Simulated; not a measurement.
**PaS (CrB-type structure)**

Method: PBE, scalar-relativistic; collinear spin; PAW, 420 eV, Γ-centred 10×10×8 mesh, 0.05 eV Gaussian smearing. The datasets are the program's generated set soft_2.

```
CELL_PARAMETERS angstrom
1.77082 -5.44275 0.00000
1.77082 5.44275 0.00000
0.00000 0.00000 4.22110
ATOMIC_POSITIONS crystal
Pa 0.86847 0.13153 0.25000
Pa 0.13153 0.86847 0.75000
S 0.61358 0.38642 0.25000
S 0.38642 0.61358 0.75000
```

This is a trial structure: such lanthanide and actinide compounds mostly take the rock-salt structure.

Magnetic state: non-magnetic, site spin moments none.

The pressure at this geometry is 0.0 GPa.

Task: Which orbitals carry the states at the Fermi level, and how many states are there?

Result: Within 0.1 eV of it: Pa 5f 77 %, Pa 6d 19 % (shares among the projected shells). The Fermi level sits on a steep edge: the density of states is 6.1, 6.5 and 8.7 states/eV per cell at −0.1, 0 and +0.1 eV.

Density of states (tetrahedra, averaged over 0.4 eV; states/eV per cell of 4 atoms; energy in eV from the Fermi level; projections on Löwdin-orthogonalised atomic orbitals, summed over sites):

```tsv
E	total	Pa 5f up	Pa 5f down	S 3p	Pa 6d up	Pa 6d down
-7.25	0.2	0.0	0.0	0.1	0.0	0.0
-6.85	1.0	0.0	0.0	0.6	0.1	0.1
-6.45	2.8	0.0	0.0	1.6	0.4	0.4
-6.05	3.4	0.1	0.1	2.0	0.4	0.4
-5.65	3.2	0.1	0.1	1.9	0.4	0.4
-5.25	3.2	0.1	0.1	2.0	0.4	0.4
-4.85	4.0	0.1	0.1	2.6	0.5	0.5
-4.45	4.2	0.2	0.2	2.8	0.4	0.4
-4.05	3.8	0.2	0.2	2.6	0.3	0.3
-3.65	4.0	0.2	0.2	2.8	0.3	0.3
-3.25	0.3	0.0	0.0	0.2	0.0	0.0
-2.85	0.0	0.0	0.0	0.0	0.0	0.0
-2.45	0.1	0.0	0.0	0.0	0.1	0.1
-2.05	0.5	0.0	0.0	0.0	0.2	0.2
-1.65	1.3	0.1	0.1	0.1	0.5	0.5
-1.25	3.0	0.4	0.4	0.2	1.0	1.0
-0.85	3.3	0.7	0.7	0.1	0.8	0.8
-0.45	3.5	1.1	1.1	0.1	0.5	0.5
-0.05	6.2	2.3	2.3	0.1	0.6	0.6
0.35	15.9	7.0	7.0	0.2	0.6	0.6
0.75	15.2	6.9	6.9	0.2	0.4	0.4
1.15	18.5	8.4	8.4	0.4	0.5	0.5
1.55	8.0	3.0	3.0	0.4	0.7	0.7
1.95	4.7	1.2	1.2	0.3	0.8	0.8
2.35	3.9	0.7	0.7	0.2	0.9	0.9
2.75	3.4	0.4	0.4	0.2	1.0	1.0
3.15	2.7	0.3	0.3	0.3	0.7	0.7
3.55	3.3	0.3	0.3	0.4	0.9	0.9
3.95	3.8	0.2	0.2	0.6	1.0	1.0
4.35	3.4	0.2	0.2	0.5	0.9	0.9
4.75	4.7	0.2	0.2	0.7	1.3	1.3
5.15	4.1	0.1	0.1	0.6	1.2	1.2
5.55	2.9	0.1	0.1	0.5	0.8	0.8
5.95	2.4	0.0	0.0	0.4	0.7	0.7
```

Scalar-relativistic only: spin–orbit splittings of the heavy atoms' levels are missing. The run wasn't fully tested for a lower electronic state.

Time and hardware: the run behind this (4 atoms in its input, 3 SCF iterations) took 2.2 min (wall time) on 2 threads of Arm Neoverse V1, with a peak memory of 1.9 GiB. Launch command: `dft run input.yaml --threads 2 --pin off --max-ram 3072MiB --backend cpu --events-out ev --progress --plain --runs-dir out`. The host was shared, and the program was a development build.
